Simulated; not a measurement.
**How the vibrations of ZrPt3 change with volume**

These are results of an electronic-structure code, DFT PBEsol, scalar-relativistic, plane waves, PAW, not measurements. Plane waves to 420 eV; Γ-centred k mesh 10×10×10; Fermi-Dirac smearing of 0.15 eV. No spin polarisation. Phonons by linear response, acoustic sum rule imposed.

Relaxed structure:
```
CELL_PARAMETERS angstrom
3.99717 0.00000 0.00000
0.00000 3.99717 0.00000
0.00000 0.00000 3.99717
ATOMIC_POSITIONS crystal
Zr 0.00000 0.00000 0.00000
Pt 0.00000 0.50000 0.50000
Pt 0.50000 0.00000 0.50000
Pt 0.50000 0.50000 0.00000
```

In a metal, frequencies depend on the k mesh and the smearing, soft modes most. Spin–orbit coupling is left out, which can shift energies with elements as heavy as these.


(1) Give the optical frequencies at Γ (cm⁻¹) at the three volumes and the mode Grüneisen parameters.

(2) What pressures hold the two strained cells, and what bulk modulus follows?

Answers

(1)
```csv
0.98 V,V,1.02 V,γ,degeneracy
123,117,111,2.65,3
148,141,135,2.44,3
188,178,167,3.06,3
```

(2) 5.29 GPa at 0.98 V and -4.70 GPa at 1.02 V, so B = −dP/d ln V ≈ 250 GPa.

Wall times, where recorded: PBEsol single point (2 runs, 4 atoms), 5.7 s each; PBEsol cell relaxation (4 atoms), 29 s; PBEsol phonon run (3 runs), 3.5 to 3.6 min each. They ran on one thread of Arm Neoverse V2. The times give a sense of scale, and aren't a controlled comparison. The hosts were shared, and the program was a development build.
